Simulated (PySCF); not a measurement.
# C4H7FSi (SMILES C[Si@H]1C=C[C@H]1F): properties at several levels of theory

**Molecular properties.** Dipole moment: 1.62 D (CAM-B3LYP/def2-TZVP, PySCF) [1]. Dipole moment: 1.35 D (PBE/def2-TZVP, PySCF) [1]. Highest occupied level: -9.07 eV (CAM-B3LYP/def2-TZVP, PySCF) [1]. Highest occupied level: -6.37 eV (PBE/def2-TZVP, PySCF) [1]. Mean static polarisability: 69.8 bohr³ (CAM-B3LYP/def2-TZVP, PySCF) [1]. Mean static polarisability: 73.0 bohr³ (PBE/def2-TZVP, PySCF) [1]. Orbital gap: 9.69 eV (CAM-B3LYP/def2-TZVP, PySCF) [1]. Orbital gap: 4.79 eV (PBE/def2-TZVP, PySCF) [1].

[1] gas phase, geometry B3LYP-D3(BJ)/def2-SVP.

Each value carries the errors of the level beside it; levels differ from row to row.
